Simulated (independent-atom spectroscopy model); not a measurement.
Simulated without chemical shifts from Dirac-Slater cross sections, dipole angular factors and TPP-2M paths; analyser transmission is flat. The TPP-2M gap parameter is set to 0, which shortens the paths if the solid is an insulator. Listed are full shells bound by more than 14 eV, with kinetic energy above 150 eV and area above 1 % of the strongest (a doublet is listed only if both partners pass the cuts on binding and kinetic energy, and then whole if its stronger partner passes 1 %); Auger lines and the 2s levels of N, O and F are left out, and shallow levels are bands in real solids. Conditions: photon energy 1486.7 eV, 54.7° between source and analyser; density 8.401 g/cm³.

Question: Which composition gives this spectrum?

| binding energy (eV) | relative intensity |
| --- | --- |
| 48.0 | 10.5 |
| 60.8 | 81.0 |
| 63.0 | 4.5 |
| 63.8 | 63.7 |
| 95.2 | 4.6 |
| 162.5 | 21.9 |
| 163.6 | 11.2 |
| 230.9 | 27.6 |
| 296.3 | 100.0 |
| 311.9 | 68.1 |
| 495.8 | 45.4 |
| 577.8 | 16.1 |
| 691.1 | 13.1 |

In this model the signal per atom, relative to the largest, is 1.00 for the peak at 296.3, 0.138 for the peak at 230.9.

A. Ir₂S₃
B. Ir₂S
C. Ir₃S₈
D. IrS₂

Answer: D. Assignments: 48.0 Ir 5p3/2, 60.8 Ir 4f7/2, 63.0 Ir 5p1/2, 63.8 Ir 4f5/2, 95.2 Ir 5s, 162.5 S 2p3/2, 163.6 S 2p1/2, 230.9 S 2s, 296.3 Ir 4d5/2, 311.9 Ir 4d3/2, 495.8 Ir 4p3/2, 577.8 Ir 4p1/2, 691.1 Ir 4s. Intensity over signal per atom gives Ir 100.0/1.00 ≈ 100, S 27.6/0.138 ≈ 200, in the ratio 1 : 2.
